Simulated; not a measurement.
SiS2 (Ibam), relaxed and computed with several functionals (plane waves, PAW).

```json
[
 {"functional": "PBE", "a (Å)": "6.372", "c (Å)": "5.592", "V (Å³/atom)": "32.98", "gap (eV)": "3.09", "ΔH_f (eV/atom)": "-0.68"},
 {"functional": "r²SCAN", "a (Å)": "(withheld)", "c (Å)": "(withheld)", "V (Å³/atom)": "(withheld)", "gap (eV)": "(withheld)", "ΔH_f (eV/atom)": "(withheld)"},
 {"functional": "PBE+D3(BJ)", "a (Å)": "5.407", "c (Å)": "5.527", "V (Å³/atom)": "23.81", "gap (eV)": "2.61", "ΔH_f (eV/atom)": "-0.66"}
]
```

### Question
Fill in the missing entries.

### Answer

- r²SCAN, a (Å): 5.800
- r²SCAN, c (Å): 5.545
- r²SCAN, V (Å³/atom): 26.55
- r²SCAN, gap (eV): 3.30
- r²SCAN, ΔH_f (eV/atom): -0.76

Relaxed far from the usual cell of the phase: SiS2, Ibam (Si on 4a, S on 8j) with PBE. Weakly bound layers, chains or molecules computed without a dispersion correction, so cells and soft constants are ill determined: SiS2, Ibam (Si on 4a, S on 8j) with PBE; SiS2, Ibam (Si on 4a, S on 8j) with r²SCAN. All cells were relaxed under the symmetry of their starts (and spin orders); stability against distortions was not tested throughout.

Potentials: the later of the program's two PAW sets.

The program is a plane-wave DFT code.

Formation energies count from the lowest solids of the elements computed at the same level, not from gases.
